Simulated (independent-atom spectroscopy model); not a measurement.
Calculated for a thin film: kinematic factor at the mean atomic weight, Rutherford cross section in the laboratory frame with L'Ecuyer screening, area = atoms × cross section. Energy loss, isotope splitting and nuclear resonances are left out, resolution is ideal, and atoms about as light as the ion give no peak. Conditions: 2.3 MeV ⁴He ions, scattering angle 170°.

Q: Which composition gives this spectrum?

| energy (keV) | relative intensity |
| --- | --- |
| 1301 | 1.8 |
| 1683 | 14.9 |
| 2107 | 100.0 |

In this model the signal per atom, relative to the largest, is 0.0358 for the peak at 1301, 0.0992 for the peak at 1683, 1.00 for the peak at 2107.

A. Ta₃V₇Si₆
B. Ta₂V₂Si
C. Ta₂V₃Si
D. TaVSi₄

A: C. Assignments: 1301 Si, 1683 V, 2107 Ta. Intensity over signal per atom gives Si 1.8/0.0358 ≈ 50, V 14.9/0.0992 ≈ 150, Ta 100.0/1.00 ≈ 100, in the ratio 1 : 3 : 2.
